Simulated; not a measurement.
**Ga3Sb2As and its competing phases**

Method: DFT PBE, scalar-relativistic, plane waves, PAW. Settings: cutoff 420 eV, Γ-centred meshes spaced at most about 0.3 Å⁻¹, and about 0.25 Å⁻¹ or finer for metals (2π included), Gaussian smearing. No spin polarisation.

Energies over the elements count from the elements' standard structures at the same level, with no fitted energy shifts.

All energies are static (0 K, no zero-point motion). For metals, differences of a few meV/atom aren't resolved. Spin–orbit coupling, which can matter for Sb, is left out. The reference form of As is held partly by dispersion forces, which this level lacks.

The competitors are the elements and 7 reference phases of this chemical system (from databases or known types: Ga2SbAs, Ga3As, Ga3Sb, GaAs, GaSb, GaSb3, SbAs), relaxed at the same level; other known phases may be missing.

The candidate was reached from: Sb and As ordered on zinc blende sites.

```
Ga Sb As
1.0
     4.29057    0.00000    0.00000
    -2.14529    3.71575    0.00000
     0.00000    0.00000   10.50205
Ga Sb As
3 2 1
Direct
  0.00000 0.00000 0.98768
  0.66667 0.33333 0.33267
  0.33333 0.66667 0.67900
  0.66667 0.33333 0.07765
  0.33333 0.66667 0.42240
  0.00000 0.00000 0.75060
```

The lowest competing mixture at this composition:

| phase | space group | source | share of atoms | ΔE_f (eV/atom) |
| --- | --- | --- | --- | --- |
| GaAs | F-43m (No. 216) | COD | 0.3333 | -0.352 |
| GaSb | F-43m (No. 216) | COD | 0.6667 | -0.166 |

Q: What are the hull's energy here, the candidate's formation energy and its margin?

A: The hull lies at -0.228 eV/atom, the weighted sum of the last column. The candidate has -0.199 eV/atom, which is 29 meV/atom above it. The candidate matches no cell in the subsets of the Crystallography Open Database and the Materials Project at hand. Such a margin is small enough for a metastable phase. Whether it is a true minimum wasn't tested by phonons.
